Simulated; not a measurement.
CsPbBr3 in space group Pnma (No. 62; Pb on 4a, Cs on 4c, Br on 8d, Br on 4c) under volume change, the unnamed program at the r²SCAN level (PAW), shape and atoms relaxed at each volume.

```
V (Å³/atom)  E − E(relaxed) (meV/atom)  P (GPa)  gap on the k-mesh (eV)
-----------  -------------------------  -------  ----------------------
36.911                            20.3     1.83                    2.34
38.128                             8.9     1.19                    2.34
39.345                             2.2     0.58                    2.37
40.562                             0.0     0.00                    2.41
41.779                             2.1    -0.53                    2.44
42.996                             7.8    -0.98                    2.47
44.213                            16.7    -1.37                    2.51
```

Task: What does a third-order Birch–Murnaghan fit give for V₀, B₀ and B′?

Result: V₀ = 40.57 Å³/atom, B₀ = 17.8 GPa, B′ = 2.1.

Task: How does the gap respond to pressure on average, taking a straight line in ln V through all seven volumes?

Result: dE_g/d ln V ≈ 1.0 eV, so dE_g/dP = −(dE_g/d ln V)/B₀ ≈ -57 meV/GPa (for the gap sampled on this mesh).

Symmetry was held in the r²SCAN relaxation. Spin–orbit coupling is left out wherever it is not named.

Potentials: the later of the program's two PAW sets.
